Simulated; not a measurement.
A run. Input:

Input:
```yaml
crystal:
  lattice:
    - [0.0, 3.2220972976, 3.2220972976]
    - [3.2220972976, 0.0, 3.2220972976]
    - [3.2220972976, 3.2220972976, 0.0]
  atoms:
    - { symbol: Li, position: [0.25, 0.25, 0.25] }
    - { symbol: Li, position: [0.75, 0.75, 0.75] }
    - { symbol: Li, position: [0.5, 0.5, 0.5] }
    - { symbol: Ag, position: [0.0, 0.0, 0.0] }
kpoints:
  mp_grid: { grid: [11, 11, 11] }
  band_path:
    path:
      - [[0.0, 0.0, 0.0], [0.5, 0.0, 0.5], [0.625, 0.25, 0.625]]  # Γ-X-U
      - [[0.375, 0.375, 0.75], [0.0, 0.0, 0.0], [0.5, 0.5, 0.5], [0.5, 0.25, 0.75], [0.5, 0.0, 0.5]]  # K-Γ-L-W-X
    npoints: 18
hamiltonian:
  xc: r2scan
  pseudopotentials: { kind: paw }
scf:
  n_extra_bands: 8
  convergence: { dr2_threshold: 0.0000000001 }
  occupations: { method: gaussian, width: 0.1 }
checkpoint: { write: metal.run }
output:
  forces: true
  stress: true
  eigenvalues: true
  cutoff_correction: 700 eV
  dos:
    e_range: [-15.0, 12.0]
    de: 0.05
    nscf_kmesh: { grid: [17, 17, 17] }
    projected: { site_lists: { cell: [Ag, Li] } }
```

Output (shortened):

```
Pseudopotential: Li, paw, valence charge 3
Pseudopotential: Ag, paw, valence charge 19
Functional definition: r2SCAN
Crystal: 4 atoms, lattice volume = 66.903 Å³
Basis set: ecut = 500 eV, 1687 PW (Γ), exchange–correlation on 144×144×144 points (64 copies of the dense FFT grid, shifted against one another)
Bands: 22, of which v1, the nominal top of the filled ones, is band 14 counted from 1 (13 counted from 0)
Symmetry: 48 space group operations
Space group: Fm-3m (ITA 225), of the structure as read, at distance tolerance 4.1e-5 Å
k-points: 56 of 1331
SCF iter   1: F=—  HF=-8219.790275 eV  |F-HF|=—  |Δ(HF+E_count)|=         —  Δρ=5.05e-3  dr2=2.25e-2  dr2_τ=3.16e-3  ethr=1.77e-3  ⟨swp⟩=4.6  Hψ=4792  notcnv=0  defer=37
preconditioner: auto → Kerker (q_TF=auto, 2.360 Å⁻¹)
SCF iter   2: F=—  HF=-8219.799192 eV  |F-HF|=—  |Δ(HF+E_count)|=   8.92e-3  Δρ=2.60e-3  dr2=4.77e-3  dr2_τ=3.06e-4  ethr=8.04e-5  ⟨swp⟩=2.0  Hψ=2522  notcnv=0  defer=166
SCF iter   3: F=—  HF=-8219.798561 eV  |F-HF|=—  |Δ(HF+E_count)|=   6.31e-4  Δρ=9.42e-4  dr2=1.22e-3  dr2_τ=2.65e-5  ethr=1.70e-5  ⟨swp⟩=1.4  Hψ=1208  notcnv=0  defer=166
SCF iter   4: F=—  HF=-8219.798430 eV  |F-HF|=—  |Δ(HF+E_count)|=   1.31e-4  Δρ=3.45e-4  dr2=1.08e-4  dr2_τ=3.14e-6  ethr=4.35e-6  ⟨swp⟩=2.0  Hψ=1347  notcnv=0  defer=166
SCF iter   5: F=—  HF=-8219.798445 eV  |F-HF|=—  |Δ(HF+E_count)|=   1.53e-5  Δρ=9.23e-5  dr2=8.62e-6  dr2_τ=3.42e-7  ethr=3.86e-7  ⟨swp⟩=2.7  Hψ=1852  notcnv=0  defer=166
SCF iter   6: F=—  HF=-8219.798430 eV  |F-HF|=—  |Δ(HF+E_count)|=   1.55e-5  Δρ=2.87e-5  dr2=6.99e-7  dr2_τ=1.13e-8  ethr=3.08e-8  ⟨swp⟩=2.0  Hψ=1546  notcnv=0  defer=166
SCF iter   7: F=—  HF=-8219.798434 eV  |F-HF|=—  |Δ(HF+E_count)|=   4.59e-6  Δρ=8.96e-6  dr2=1.10e-7  dr2_τ=1.42e-9  ethr=2.50e-9  ⟨swp⟩=2.0  Hψ=1449  notcnv=0  defer=166
SCF iter   8: F=—  HF=-8219.798434 eV  |F-HF|=—  |Δ(HF+E_count)|=   2.14e-9  Δρ=1.72e-6  dr2=3.06e-9  dr2_τ=5.25e-11  ethr=3.94e-10  ⟨swp⟩=2.0  Hψ=1425  notcnv=0  defer=166
SCF iter  10: F=-8219.798434 eV  HF=-8219.798434 eV  |F-HF|=0.00e0  |Δ(HF+E_count)|=  1.33e-10  Δρ=7.65e-8  dr2=2.56e-12  dr2_τ=1.92e-13  ethr=1.00e-12  ⟨swp⟩=8.3  Hψ=4729  notcnv=0
SCF 1 converged in 10 iterations: F = -8219.798434 eV  dr2 = 2.56e-12
NSCF: frozen V_eff on 110 k-points
NSCF: frozen V_eff on 165 k-points
SCF converged after 10 iterations
Free energy (F): -8219.798434 eV
Harris-Foulkes:  -8219.798434 eV  (|F-HF|=0.00e0)
Internal energy: -8219.789063 eV  (E = F + TS)
E sigma→0 (E₀):  -8219.793749 eV
Entropy (-TS):   -0.009372 eV (-2.343 meV/atom)
Estimated correction to a cutoff of 700 eV: -0.002306 eV
Fermi energy:    5.657402 eV
--- Per-component energies (eV) ---
  E_band       = -719.560635
  E_kinetic    = 593.138527
  E_local      = -3890.185794  (includes V_loc(G=0)·N_el)
  E_nonlocal   = -20.096393
  E_hartree    = 1678.115561
  E_xc         = -208.589858
  E_vxc        = -307.678739  (∫ρ·V_xc dr)
  E_paw        = -3986.895810  (= ΣΔE_a)
  E_vpaw       = -473.730980  (= ΣTr[D̂ρ^β])
  E_aug_tail   = -0.000267  (compensation charges beyond the density's cutoff)
  E_vtau       = 22.761793  (kinetic-family band-sum trace: ∫τ·v_τ [+ j·A + Jᵃ·Aᵃ] dr)
  E_ewald      = -2384.765719
  E_core_change = -0.509311  (= ΣΔE_core)
  E_smearing   = -0.009372  (= −TS)
  E_closure    = 0.000000  (closes the sum)
  Σ components = -8219.798434   (vs F -8219.798434, Δ=0.00e0)
  [band-id]    e_kinetic+e_local+e_nonlocal+2·e_hartree+e_vxc+e_vpaw+e_augmentation_tail+e_vtau = -719.560730   (vs E_band -719.560635, Δ=-9.48e-5)
--- Forces (eV/Å), atoms counted from 1 ---
  atom   1  Li     0.00000000     0.00000000     0.00000000
  atom   2  Li     0.00000000     0.00000000     0.00000000
  atom   3  Li     0.00000000     0.00000000     0.00000000
  atom   4  Ag     0.00000000     0.00000000     0.00000000
  max |Σ_I F_I| component: 1.39e-17 eV/Å
--- Stress (GPa, compression-positive) ---
        0.001007       0.000000       0.000000
        0.000000       0.001007       0.000000
        0.000000       0.000000       0.001007
  P = ⅓ Tr σ = 0.0010 GPa (0.010 kbar)
--- Band table (eV; the first three rows and the last of 56) ---
  k-point 0: bands = ["-89.1775", "-51.7661", "-51.7661", "-51.7661", "-42.3892", "-41.9739", "-41.9638", "0.2536", "0.6909", "0.6909", "0.6909", "0.9228", "0.9228", "9.8393", "9.8393", "9.8393", "10.9589", "10.9589", "10.9589", "12.7924", "12.7924", "12.7924"]
  k-point 1: bands = ["-89.1775", "-51.7661", "-51.7661", "-51.7661", "-42.3891", "-41.9737", "-41.9641", "0.3308", "0.6961", "0.7015", "0.7015", "0.9183", "0.9183", "8.7634", "9.5824", "9.5824", "11.3741", "11.3741", "11.8240", "12.3988", "12.3988", "12.8091"]
  k-point 2: bands = ["-89.1775", "-51.7662", "-51.7661", "-51.7661", "-42.3888", "-41.9732", "-41.9647", "0.5224", "0.7245", "0.7245", "0.7517", "0.9124", "0.9124", "7.2929", "9.2189", "9.2189", "11.5086", "11.5086", "12.3608", "12.3608", "12.6123", "12.8669"]
  k-point 55: bands = ["-89.1775", "-51.7664", "-51.7663", "-51.7662", "-42.3877", "-41.9695", "-41.9692", "0.6920", "0.7901", "0.8278", "0.9014", "0.9704", "3.2051", "4.9104", "4.9106", "5.7309", "11.5024", "12.7695", "13.3594", "13.4162", "16.7449", "17.5033"]
```

Cost: around 12 core-seconds (rough) on shared cores.

The first step of the workflow began from a Materials Project structure, measured or hypothetical; the Crystallography Open Database copy checked does not list it. With Li and Ag taken as one species the cell has the higher symmetry Im-3m, so it may be an ordered model of a mixed-site phase. Whether it is the stable phase at ambient conditions was not checked. The cell was relaxed with r²SCAN under the symmetry of its start; whether a distortion lowers the energy is not shown. No spin polarisation was allowed. Spin–orbit coupling is left out wherever it is not named.

Potentials: the later of the program's two PAW sets.

The program is a plane-wave DFT code.
